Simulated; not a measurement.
**ZnBiO: competing structures**

Method: DFT PBE, scalar-relativistic, plane waves, PAW. All cells share a 420 eV cutoff and Γ-centred k meshes spaced at most about 0.3 Å⁻¹ (about 0.25 or finer for metals, 2π included). No spin polarisation.

Formation energies are uncorrected and refer to the elements' standard structures at the same level (O₂ as a molecule).

These are static total energies at zero pressure. The comparison covers the computed candidates alone. The k mesh leaves some 4 meV/atom of noise in the energy of each metallic cell. No dispersion correction is applied, so the spacing and binding between layers, chains or molecules are poorly described (P6_3/mmc, P-6m2, P4/mmm at 20.8 Å³/atom, P4/mmm at 22.1 Å³/atom), and this can change margins and order among such cells. Spin–orbit coupling, which can matter for Bi, is left out. In P-6m2, P4/mmm at 20.8 Å³/atom, P4/mmm at 22.1 Å³/atom, P4/mmm at 19.5 Å³/atom, P4/mmm at 21.8 Å³/atom an odd number of electrons in the primitive cell allows no gap without spin; a larger cell or a magnetic state could open one.

Invented guesses were relaxed alike, and ends that match in structure were merged. ΔE counts from the first row. Coordination counts O atoms around Bi and Zn (those within 1.25 times the shortest such distance or 1.15 times the sum of covalent radii, 1.27 where that leaves under three; the shortest distance is added where it exceeds 1.18 times the sum of covalent radii). The ends were matched against large subsets of the Crystallography Open Database and the Materials Project, so a missing match doesn't prove that a structure is unreported.

| # | reached from | type and space group | atoms | Å³/atom | coordination | ΔE (meV/atom) | gap on mesh (eV) | in databases |
| --- | --- | --- | --- | --- | --- | --- | --- | --- |
| 1 | LaPbAu type (P6_3/mmc) | P6_3/mmc (No. 194) | 6 | 24.4 | Zn 3, Bi 6 from 4.3 Å | 0 | 0.00 | no match |
| 2 | HoNiAs type (P-6m2) | P-6m2 (No. 187) | 3 | 24.4 | Zn 3, Bi 6 from 4.3 Å | 1 | 0.00 | no match |
| 3 | BiOF type (P4/nmm), changed on relaxing | P4/mmm (No. 123) | 3 | 20.8 | Zn 4, Bi 2 from 3.5 Å | 167 | 0.00 | no match |
| 4 | TiOF type (P4/mmm) | P4/mmm (No. 123) | 3 | 22.1 | Zn 4, Bi 8 from 4.3 Å | 180 | 0.00 | no match |
| 5 | TmCoC type (Pmmm), changed on relaxing | P4/mmm (No. 123) | 3 | 19.5 | Zn 2, Bi 4 from 2.7 Å | 324 | 0.00 | no match |
| 6 | random cell | P4/mmm (No. 123) | 3 | 21.8 | Zn 2, Bi 8 from 3.5 Å | 485 | 0.00 | no match |

The first two are tied within the noise. The first: Space group P6_3/mmc (No. 194), hexagonal, a = 3.290 Å, c = 15.602 Å. Around Zn lie 3 O at 1.90 Å and 6 Zn at 3.29 Å; Bi is surrounded by 6 Bi at 3.29 Å; around O lie 3 Zn at 1.90 Å. Its energy over the elements is −0.62 eV/atom. Whether it is stable depends on the other phases of the system, which aren't compared here. An observed structure of this formula, if there is one, may be missing.

```yaml
crystal:
  lattice:
    - [3.28983, 0.00000, 0.00000]
    - [-1.64492, 2.84908, 0.00000]
    - [0.00000, 0.00000, 15.60168]
  atoms:
    - { symbol: Zn, position: [0.33333, 0.66667, 0.75000] }
    - { symbol: Zn, position: [0.66667, 0.33333, 0.25000] }
    - { symbol: Bi, position: [0.00000, 0.00000, 0.00000] }
    - { symbol: Bi, position: [0.00000, 0.00000, 0.50000] }
    - { symbol: O, position: [0.33333, 0.66667, 0.25000] }
    - { symbol: O, position: [0.66667, 0.33333, 0.75000] }
```

The second: Space group P-6m2 (No. 187), hexagonal, a = 3.289 Å, c = 7.821 Å. Zn has 3 O at 1.90 Å and 6 Zn at 3.29 Å; Bi is surrounded by 6 Bi at 3.29 Å; O has 3 Zn at 1.90 Å. Counting O atoms around Bi and Zn, the first and the second both have Zn 3, Bi 6 from 4.3 Å. Cells relaxed within their symmetry can be saddle points.
